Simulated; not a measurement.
ZnS in space group R3m (No. 160; Pearson symbol hR10) is relaxed with the unnamed program at the PBE level (PAW). What lattice parameters of the conventional cell result?

a = 3.846 Å, c = 47.261 Å.

Give the free coordinates with the occupied sites.

In one choice of origin and axes:

| atom | site | symmetry | x | y | z |
|---|---|---|---|---|---|
| Zn | 3a | 3m | 0.0000 | 0.0000 | 0.6000 |
| Zn | 3a | 3m | 0.0000 | 0.0000 | 0.8666 |
| Zn | 3a | 3m | 0.0000 | 0.0000 | 0.4666 |
| Zn | 3a | 3m | 0.0000 | 0.0000 | 0.0000 |
| Zn | 3a | 3m | 0.0000 | 0.0000 | 0.7333 |
| S | 3a | 3m | 0.0000 | 0.0000 | 0.0500 |
| S | 3a | 3m | 0.0000 | 0.0000 | 0.7832 |
| S | 3a | 3m | 0.0000 | 0.0000 | 0.6500 |
| S | 3a | 3m | 0.0000 | 0.0000 | 0.5166 |
| S | 3a | 3m | 0.0000 | 0.0000 | 0.9166 |

Is it a metal or does it have a gap at this level?

A gap of 2.06 eV, direct.

The first step of the workflow began from a Materials Project structure, measured or hypothetical; the Crystallography Open Database files this formula in space group No. 160, but the cells were not matched. It is not the phase usual at ambient conditions (space group No. 186, 216). The cell was relaxed with PBE under the symmetry of its start; whether a distortion lowers the energy is not shown.

Potentials: the later of the program's two PAW sets.
